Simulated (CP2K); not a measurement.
Equation of state of TiP under LDA

```
Ti P
1.0
     3.92487    0.00000    0.00000
     1.96243    3.39903    0.00000
     1.96243    1.13301    3.20464
Ti P
1 1
Direct
  0.50000 0.50000 0.50000
  0.25000 0.25000 0.25000
```

The cell comes from a database or a generator and needn't be the stable form of this composition.

The cell was scaled at fixed shape and fractions and run with CP2K, GTH_POTENTIALS Ti GTH-PADE-q12, P GTH-PADE-q5; TZVP-MOLOPT-PBE-GTH basis; LDA, k mesh 8 × 8 × 8 on the cell of 2 atoms, fermi-dirac occupations of 0.1 eV, no spin polarisation, no spin-orbit coupling. Energies are those that the program minimises, any entropy of the smearing included. For a metal such a mesh isn't converged to the digits shown.

```csv
V (Å³/atom),energy over the lowest row (meV/atom)
20.0936,0.00
20.5211,1.01
20.9486,7.14
21.3762,17.89
21.8037,32.80
22.2312,?
22.6587,73.47
```

Task: Fit the third-order Birch-Murnaghan form, give V0, B0 and B′, and predict the energy left open.

Result: With y = (V0/V)^(2/3), E = E0 + (9 V0 B0/16) [(y - 1)³ B′ + (y - 1)² (6 - 4y)]. Least squares through the rows shown give V0 = 20.2265 Å³/atom, E0 = -0.27 meV, B0 = 97.63 GPa (1 eV/Å³ = 160.218 GPa) and B′ = 3.99, with a largest miss of 0.01 meV. At V = 22.2312 the form with these constants gives 51.44 meV; the run gave 51.45 meV an atom.

The LDA equation of state behind this (2 atoms in its input) took 4.9 min of wall time on one thread of Arm Neoverse V1. The host was shared with other jobs.
